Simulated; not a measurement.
PaPt₃ (BiF3-type structure)

Method: PBEsol, scalar-relativistic; collinear spin; PAW, 420 eV, 8×8×8 k-mesh, Gaussian smearing of 0.05 eV. The datasets are the program's generated set soft_2.

```
CELL_PARAMETERS angstrom
0.00000 3.30269 3.30269
3.30269 0.00000 3.30269
3.30269 3.30269 0.00000
ATOMIC_POSITIONS crystal
Pa 0.00000 0.00000 0.00000
Pt 0.50000 0.50000 0.50000
Pt 0.25000 0.25000 0.25000
Pt 0.75000 0.75000 0.75000
```

This is a trial structure made by placing the elements on a prototype's sites, so it needn't be the stable form.

Magnetic state: non-magnetic, site spin moments none.

The cell has space group Fm-3m (read at 0.01 Å). In it the stress is 0.00, 0.00, 0.00, 0.00, 0.00, 0.00 GPa and the largest force component 0.000 eV/Å. Each change below starts from this cell, without further relaxation. Stress is in GPa, positive in compression, in the order xx, yy, zz, yz, xz, xy; energies are counted from the cell above and are free energies with the smearing's entropy, which match forces and stress in a metal.

Question: What happens when atom 3 (Pt) is moved by 0.05 Å along y?

Answer: The energy changes by 4.7 meV per cell, and the force on it along the shift is -0.189 eV/Å (−F/u = 3.78 eV/Å²). Stress: 0.15, -0.06, 0.15, 0.00, -0.25, 0.00.
```
atom  Fx (eV/Å)      Fy     Fz
 Pa1      0.000   0.162  0.000
 Pt2      0.000   0.101  0.000
 Pt3      0.000  -0.189  0.000
 Pt4      0.000  -0.073  0.000
```
In a harmonic crystal the energy would rise by −½F·u = ½ × 3.78 × 0.05² eV = 4.7 meV, which matches.

Question: A single strain component, atoms carried along, gave the stress 2.51, 1.45, 2.51, 0.00, 0.00, 0.00. Which component, and about how large?

Answer: An engineering strain of -1 % in yy; the energy changes by 3.3 meV per cell.

Spin–orbit coupling, which matters for such heavy elements, is left out. The starting moments died out; a magnetic state reached from other starts isn't excluded.

Time and hardware: 3 timed runs behind this (inputs of 4 atoms) took 12 to 19 s of wall time each, on 4 threads (processor not recorded). The program was a development build.
